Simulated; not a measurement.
Input file for the program:

Input:
```yaml
crystal:
  lattice:
    - [4.7921657533, 4.5336896454, 0.0]
    - [-4.7921657533, 4.5336896454, 0.0]
    - [-3.399754351, 0.0, 8.5803174621]
  atoms:
    - { symbol: K, position: [0.2559855802, 0.8510166212, 0.9814053637] }
    - { symbol: K, position: [0.7440144198, 0.1489833788, 0.0185946363] }
    - { symbol: K, position: [0.8510166212, 0.2559855802, 0.5185946363] }
    - { symbol: K, position: [0.1489833788, 0.7440144198, 0.4814053637] }
    - { symbol: K, position: [0.6462227589, 0.6462227589, 0.75] }
    - { symbol: K, position: [0.3537772411, 0.3537772411, 0.25] }
    - { symbol: B, position: [0.7171159098, 0.7171159098, 0.25] }
    - { symbol: B, position: [0.2828840902, 0.2828840902, 0.75] }
    - { symbol: As, position: [0.5897727667, 0.8542473877, 0.3563536101] }
    - { symbol: As, position: [0.4102272333, 0.1457526123, 0.6436463899] }
    - { symbol: As, position: [0.8542473877, 0.5897727667, 0.1436463899] }
    - { symbol: As, position: [0.1457526123, 0.4102272333, 0.8563536101] }
kpoints:
  mp_grid: { grid: [5, 5, 4] }
hamiltonian:
  xc: r2scan
  pseudopotentials: { kind: paw }
scf:
  occupations: { method: gaussian, width: 0.01 }
relax:
  f_tol: 0.01
  max_steps: 60
  cell: { stress_tol: 0.008 }
output: { eigenvalues: true }
```

Output (shortened):

```
Pseudopotential: K, paw, valence charge 9
Pseudopotential: B, paw, valence charge 3
Pseudopotential: As, paw, valence charge 15
Functional definition: r2SCAN
Crystal: 12 atoms, lattice volume = 372.835 Å³
Basis set: ecut = 500 eV, 9471 PW (Γ), exchange–correlation on 200×200×288 points (64 copies of the dense FFT grid, shifted against one another)
Bands: 72, of which v1, the nominal top of the filled ones, is band 60 counted from 1 (59 counted from 0)
Symmetry: 4 space group operations
Space group: C2/c (ITA 15), of the structure as read, at distance tolerance 7.2e-5 Å
k-points: 33 of 100
SCF iter   1: F=—  HF=-29032.346868 eV  |F-HF|=—  |Δ(HF+E_count)|=         —  Δρ=4.70e-3  dr2=1.62e-1  dr2_τ=1.37e-1  ethr=1.77e-3  ⟨swp⟩=7.8  Hψ=10408  notcnv=0  defer=15
preconditioner: auto → Resta (q_TF=auto, 2.259 Å⁻¹)
SCF iter   2: F=—  HF=-29032.376468 eV  |F-HF|=—  |Δ(HF+E_count)|=   2.96e-2  Δρ=1.68e-3  dr2=1.14e-2  dr2_τ=1.77e-3  ethr=1.35e-4  ⟨swp⟩=3.2  Hψ=5088  notcnv=0  defer=223
SCF iter   3: F=—  HF=-29032.375422 eV  |F-HF|=—  |Δ(HF+E_count)|=   1.05e-3  Δρ=9.43e-4  dr2=2.74e-3  dr2_τ=7.63e-5  ethr=9.49e-6  ⟨swp⟩=4.0  Hψ=4543  notcnv=0  defer=223
SCF iter   4: F=—  HF=-29032.375670 eV  |F-HF|=—  |Δ(HF+E_count)|=   2.48e-4  Δρ=3.61e-4  dr2=5.30e-4  dr2_τ=1.86e-5  ethr=2.28e-6  ⟨swp⟩=2.0  Hψ=2613  notcnv=0  defer=223
SCF iter   5: F=—  HF=-29032.375700 eV  |F-HF|=—  |Δ(HF+E_count)|=   2.95e-5  Δρ=7.70e-5  dr2=2.47e-5  dr2_τ=5.94e-7  ethr=4.42e-7  ⟨swp⟩=2.9  Hψ=4323  notcnv=0  defer=223
SCF iter   6: F=—  HF=-29032.375974 eV  |F-HF|=—  |Δ(HF+E_count)|=   2.74e-4  Δρ=2.05e-5  dr2=1.87e-6  dr2_τ=5.13e-8  ethr=2.06e-8  ⟨swp⟩=2.0  Hψ=4140  notcnv=0  defer=223
SCF iter   7: F=-29032.375976 eV  HF=-29032.375975 eV  |F-HF|=2.43e-8  |Δ(HF+E_count)|=   1.80e-6  Δρ=2.66e-6  dr2=4.53e-8  dr2_τ=3.39e-9  ethr=8.33e-11  ⟨swp⟩=11.0  Hψ=12611  notcnv=0
SCF 1 converged in 7 iterations: F = -29032.375976 eV  dr2 = 4.53e-8
relax step   1: F+E_penalty+E_count = -29032.37597551 eV  Δ(F+E_penalty+E_count) = +0.000e0 eV  max|allowed force component| = 6.503e-3 eV/Å  Δτ_max = 0.0000 Å  P = -0.007 GPa  Ω = 372.835 Å³  (7 SCF iters, dr2 threshold 1.00e-7 eV, accepted)
Crystal: 12 atoms, lattice volume = 372.687 Å³
Basis set: ecut = 500 eV, 9467 PW (Γ), exchange–correlation on 200×200×288 points (64 copies of the dense FFT grid, shifted against one another)
iter 1 solved again at ethr=9.57e-8 eV; its pass at ethr=3.10e-3 eV (dr2=1.15e-4 eV) is discarded
SCF iter   1: F=—  HF=-29032.374923 eV  |F-HF|=—  |Δ(HF+E_count)|=         —  Δρ=1.73e-4  dr2=1.20e-4  dr2_τ=2.41e-3  ethr=9.57e-8  ⟨swp⟩=3.1  Hψ=9230  notcnv=0
preconditioner: auto → Resta (q_TF=auto, 2.259 Å⁻¹)
SCF iter   2: F=—  HF=-29032.375825 eV  |F-HF|=—  |Δ(HF+E_count)|=   9.02e-4  Δρ=9.61e-5  dr2=2.87e-5  dr2_τ=1.11e-6  ethr=9.57e-8  ⟨swp⟩=2.1  Hψ=4094  notcnv=0
SCF iter   3: F=—  HF=-29032.375823 eV  |F-HF|=—  |Δ(HF+E_count)|=   1.31e-6  Δρ=2.90e-5  dr2=2.68e-6  dr2_τ=4.79e-7  ethr=2.39e-8  ⟨swp⟩=2.0  Hψ=3498  notcnv=0
SCF iter   4: F=—  HF=-29032.376095 eV  |F-HF|=—  |Δ(HF+E_count)|=   2.71e-4  Δρ=1.08e-5  dr2=3.32e-7  dr2_τ=1.62e-8  ethr=2.23e-9  ⟨swp⟩=2.0  Hψ=3480  notcnv=0
SCF iter   5: F=—  HF=-29032.376095 eV  |F-HF|=—  |Δ(HF+E_count)|=   2.66e-7  Δρ=4.12e-6  dr2=1.27e-7  dr2_τ=5.29e-9  ethr=2.77e-10  ⟨swp⟩=2.0  Hψ=4339  notcnv=0
SCF iter   6: F=—  HF=-29032.376095 eV  |F-HF|=—  |Δ(HF+E_count)|=   1.24e-8  Δρ=9.74e-7  dr2=4.96e-9  dr2_τ=4.71e-11  ethr=1.05e-10  ⟨swp⟩=3.0  Hψ=4469  notcnv=0
SCF iter   7: F=-29032.376095 eV  HF=-29032.376095 eV  |F-HF|=4.87e-10  |Δ(HF+E_count)|=   2.72e-9  Δρ=3.54e-7  dr2=9.18e-10  dr2_τ=3.63e-11  ethr=2.01e-12  ⟨swp⟩=6.5  Hψ=9554  notcnv=0
SCF 2 converged in 7 iterations: F = -29032.376095 eV  dr2 = 9.18e-10
relax step   2: F+E_penalty+E_count = -29032.37609505 eV  Δ(F+E_penalty+E_count) = -1.195e-4 eV  max|allowed force component| = 1.929e-3 eV/Å  Δτ_max = 0.0038 Å  P = +0.001 GPa  Ω = 372.687 Å³  energy of the carried Pulay correction = +1.015e-5 eV  (7 SCF …
Crystal: 12 atoms, lattice volume = 372.690 Å³
iter 1 solved again at ethr=6.96e-9 eV; its pass at ethr=3.10e-3 eV (dr2=8.35e-6 eV) is discarded
SCF iter   1: F=—  HF=-29032.376055 eV  |F-HF|=—  |Δ(HF+E_count)|=         —  Δρ=4.29e-5  dr2=7.66e-6  dr2_τ=1.25e-4  ethr=6.96e-9  ⟨swp⟩=3.1  Hψ=9311  notcnv=0
preconditioner: auto → Resta (q_TF=auto, 2.259 Å⁻¹)
SCF iter   2: F=—  HF=-29032.376110 eV  |F-HF|=—  |Δ(HF+E_count)|=   5.55e-5  Δρ=2.34e-5  dr2=1.62e-6  dr2_τ=6.19e-8  ethr=6.39e-9  ⟨swp⟩=2.1  Hψ=3831  notcnv=0
SCF iter   3: F=—  HF=-29032.376110 eV  |F-HF|=—  |Δ(HF+E_count)|=   2.46e-7  Δρ=7.06e-6  dr2=1.69e-7  dr2_τ=2.03e-8  ethr=1.35e-9  ⟨swp⟩=2.1  Hψ=3483  notcnv=0
SCF iter   4: F=—  HF=-29032.376110 eV  |F-HF|=—  |Δ(HF+E_count)|=   4.36e-8  Δρ=2.07e-6  dr2=1.71e-8  dr2_τ=8.14e-10  ethr=1.41e-10  ⟨swp⟩=3.0  Hψ=4447  notcnv=0
SCF iter   5: F=—  HF=-29032.376110 eV  |F-HF|=—  |Δ(HF+E_count)|=   1.17e-8  Δρ=7.15e-7  dr2=4.03e-9  dr2_τ=1.71e-10  ethr=1.42e-11  ⟨swp⟩=2.0  Hψ=4356  notcnv=0
SCF iter   6: F=-29032.376110 eV  HF=-29032.376110 eV  |F-HF|=1.75e-10  |Δ(HF+E_count)|=  3.24e-10  Δρ=2.52e-7  dr2=2.52e-10  dr2_τ=3.76e-12  ethr=1.00e-12  ⟨swp⟩=4.4  Hψ=8854  notcnv=0
SCF 3 converged in 6 iterations: F = -29032.376110 eV  dr2 = 2.52e-10
relax step   3: F+E_penalty+E_count = -29032.37611001 eV  Δ(F+E_penalty+E_count) = -1.496e-5 eV  max|allowed force component| = 8.594e-4 eV/Å  Δτ_max = 0.0009 Å  P = +0.002 GPa  Ω = 372.690 Å³  energy of the carried Pulay correction = +9.948e-6 eV  (6 SCF …
Crystal: 12 atoms, lattice volume = 372.690 Å³
iter 1 solved again at ethr=4.33e-8 eV; its pass at ethr=3.10e-3 eV (dr2=5.20e-5 eV) is discarded
SCF iter   1: F=—  HF=-29032.375828 eV  |F-HF|=—  |Δ(HF+E_count)|=         —  Δρ=8.74e-7  dr2=7.61e-10  dr2_τ=9.92e-10  ethr=4.33e-8  ⟨swp⟩=4.6  Hψ=16618  notcnv=0
preconditioner: auto → Resta (q_TF=auto, 2.259 Å⁻¹)
SCF iter   2: F=—  HF=-29032.376101 eV  |F-HF|=—  |Δ(HF+E_count)|=   2.73e-4  Δρ=4.62e-7  dr2=3.21e-10  dr2_τ=1.53e-10  ethr=1.00e-12  ⟨swp⟩=4.0  Hψ=6691  notcnv=0
SCF iter   3: F=—  HF=-29032.376101 eV  |F-HF|=—  |Δ(HF+E_count)|=  3.97e-10  Δρ=2.64e-7  dr2=8.90e-11  dr2_τ=3.78e-11  ethr=1.00e-12  ⟨swp⟩=1.0  Hψ=2377  notcnv=0
SCF iter   4: F=—  HF=-29032.376101 eV  |F-HF|=—  |Δ(HF+E_count)|=  1.35e-10  Δρ=5.74e-8  dr2=3.15e-11  dr2_τ=2.56e-12  ethr=1.00e-12  ⟨swp⟩=1.2  Hψ=2398  notcnv=0
SCF iter   5: F=—  HF=-29032.376101 eV  |F-HF|=—  |Δ(HF+E_count)|=  7.28e-12  Δρ=3.47e-8  dr2=5.72e-12  dr2_τ=7.21e-13  ethr=1.00e-12  ⟨swp⟩=1.5  Hψ=2398  notcnv=0
SCF iter   6: F=-29032.376101 eV  HF=-29032.376101 eV  |F-HF|=0.00e0  |Δ(HF+E_count)|=  3.64e-12  Δρ=1.46e-8  dr2=1.18e-12  dr2_τ=1.06e-13  ethr=1.00e-12  ⟨swp⟩=6.3  Hψ=8382  notcnv=0
SCF 4 converged in 6 iterations: F = -29032.376101 eV  dr2 = 1.18e-12
relax step   4: F+E_penalty+E_count = -29032.37610061 eV  Δ(F+E_penalty+E_count) = +9.401e-6 eV  max|allowed force component| = 8.500e-4 eV/Å  Δτ_max = 0.0000 Å  P = +0.002 GPa  Ω = 372.690 Å³  stress off target by 4.79e-3 GPa  SCF on the basis re-selected at …
basis re-selected at this cell: Δ(F+E_penalty+E_count) = +9.401e-6 eV, ΔP =  0.000 GPa vs the last step
the relaxation is at rest under the 4 symmetry operations that the run kept from its start: a minimum is not shown …
SCF converged after 6 iterations
Stability not checked: this state was not tested for a lower state beside it, because too few of the mixer's solves of this state at the end of the SCF gave a …
Free energy (F): -29032.376101 eV
Harris-Foulkes:  -29032.376101 eV  (|F-HF|=0.00e0)
Internal energy: -29032.376101 eV  (E = F + TS)
E sigma→0 (E₀):  -29032.376101 eV
Fermi energy:    5.172724 eV
--- Per-component energies (eV) ---
  E_band       = -1912.651831
  E_kinetic    = 2025.429940
  E_local      = -12787.743155  (includes V_loc(G=0)·N_el)
  E_nonlocal   = -2578.964415
  E_hartree    = 6075.931408
  E_xc         = -1160.881400
  E_vxc        = -1534.572085  (∫ρ·V_xc dr)
  E_paw        = -12278.902528  (= ΣΔE_a)
  E_vpaw       = 722.423237  (= ΣTr[D̂ρ^β])
  E_aug_tail   = -0.000039  (compensation charges beyond the density's cutoff)
  E_vtau       = 88.911952  (kinetic-family band-sum trace: ∫τ·v_τ [+ j·A + Jᵃ·Aᵃ] dr)
  E_ewald      = -8320.202285
  E_core_change = -7.043626  (= ΣΔE_core)
  E_smearing   =  0.000000  (= −TS)
  E_closure    =  0.000000  (closes the sum)
  Σ components = -29032.376101   (vs F -29032.376101, Δ=0.00e0)
  [band-id]    e_kinetic+e_local+e_nonlocal+2·e_hartree+e_vxc+e_vpaw+e_augmentation_tail+e_vtau = -1912.651749   (vs E_band -1912.651831, Δ=8.20e-5)
--- Forces (eV/Å), atoms counted from 1 ---
  atom   1  K      0.00013920     0.00044208    -0.00011423
  atom   2  K     -0.00013920    -0.00044208     0.00011423
  atom   3  K     -0.00013920     0.00044208     0.00011423
  atom   4  K      0.00013920    -0.00044208    -0.00011423
  atom   5  K      0.00000000     0.00085003     0.00000000
  atom   6  K      0.00000000    -0.00085003     0.00000000
  atom   7  B      0.00000000     0.00011102     0.00000000
  atom   8  B      0.00000000    -0.00011102     0.00000000
  atom   9  As    -0.00042898     0.00061407     0.00048181
  atom  10  As     0.00042898    -0.00061407    -0.00048181
  atom  11  As     0.00042898     0.00061407    -0.00048181
  atom  12  As    -0.00042898    -0.00061407     0.00048181
  max |Σ_I F_I| component: 8.67e-19 eV/Å
--- Stress (GPa, compression-positive) ---
        0.004213       0.000000      -0.001056
        0.000000       0.004795       0.000000
       -0.001056       0.000000      -0.002842
  P = ⅓ Tr σ = 0.0021 GPa (0.021 kbar)
--- Band table (eV; the first three rows and the last of 33) ---
  k-point 0: bands = ["-30.4298", "-30.4294", "-30.4280", "-30.4276", "-30.3835", "-30.3834", "-30.3826", "-30.3825", "-30.3823", "-30.3822", "-30.3814", "-30.3813", "-30.3653", "-30.3653", "-30.3652", "-30.3652", "-30.3648", "-30.3648", "-30.3648", …
  k-point 1: bands = ["-30.4298", "-30.4294", "-30.4279", "-30.4276", "-30.3835", "-30.3834", "-30.3826", "-30.3825", "-30.3823", "-30.3822", "-30.3814", "-30.3813", "-30.3653", "-30.3653", "-30.3652", "-30.3652", "-30.3648", "-30.3648", "-30.3648", …
  k-point 2: bands = ["-30.4296", "-30.4296", "-30.4278", "-30.4278", "-30.3835", "-30.3835", "-30.3826", "-30.3826", "-30.3823", "-30.3823", "-30.3813", "-30.3813", "-30.3653", "-30.3653", "-30.3652", "-30.3652", "-30.3648", "-30.3648", "-30.3647", …
  k-point 32: bands = ["-30.4298", "-30.4294", "-30.4280", "-30.4276", "-30.3835", "-30.3834", "-30.3826", "-30.3825", "-30.3823", "-30.3822", "-30.3814", "-30.3813", "-30.3653", "-30.3652", "-30.3652", "-30.3652", "-30.3648", "-30.3648", "-30.3648", …
--- Relaxed structure (3 steps of the walk, 3 accepted, 1 SCFs on fresh bases) ---
  F+E_penalty+E_count = -29032.37610061 eV   max|allowed force component| = 8.500e-4 eV/Å   (the final SCF, on the basis selected at the relaxed cell)
  cell:  # Å, volume = 372.6904 Å³
    - [4.792058979116844, 4.534980619254615, 0.0006974929707362195]
    - [-4.792058979116844, 4.534980619254615, -0.0006974929707362208]
    - [-3.398429748004812, -1.3499555094654938e-18, 8.574237802970604]
  atoms:
    - { symbol: K, position: [0.2555599804824141, 0.8509059218088788, 0.9813489594834967] }
    - { symbol: K, position: [0.744440019517586, 0.1490940781911207, 0.018651040516503504] }
    - { symbol: K, position: [0.8509059218088791, 0.2555599804824139, 0.5186510405165035] }
    - { symbol: K, position: [0.14909407819112078, 0.744440019517586, 0.48134895948349654] }
    - { symbol: K, position: [0.6467443760638822, 0.646744376063882, 0.7500000000000001] }
    - { symbol: K, position: [0.35325562393611787, 0.35325562393611787, 0.25] }
    - { symbol: B, position: [0.7167615080035369, 0.7167615080035369, 0.25] }
    - { symbol: B, position: [0.2832384919964631, 0.28323849199646295, 0.7500000000000001] }
    - { symbol: As, position: [0.5896708068520837, 0.8539416276041238, 0.3565182368468512] }
    - { symbol: As, position: [0.41032919314791627, 0.14605837239587594, 0.6434817631531489] }
    - { symbol: As, position: [0.853941627604124, 0.5896708068520836, 0.14348176315314884] }
    - { symbol: As, position: [0.14605837239587605, 0.4103291931479162, 0.8565182368468512] }
```

Cost: about 11 core-minutes (a rough figure) on shared cores.

The first step of the workflow began from a Materials Project structure, measured or hypothetical; the Crystallography Open Database copy checked does not list it. Whether it is the stable phase at ambient conditions was not checked. The cell was relaxed with r²SCAN under the symmetry of its start; its stability against distortions is not shown here. Scalar-relativistic: spin–orbit coupling is off unless named, which matters more the heavier the elements.

Potentials: the later of the program's two PAW sets.

The program is a plane-wave DFT code.
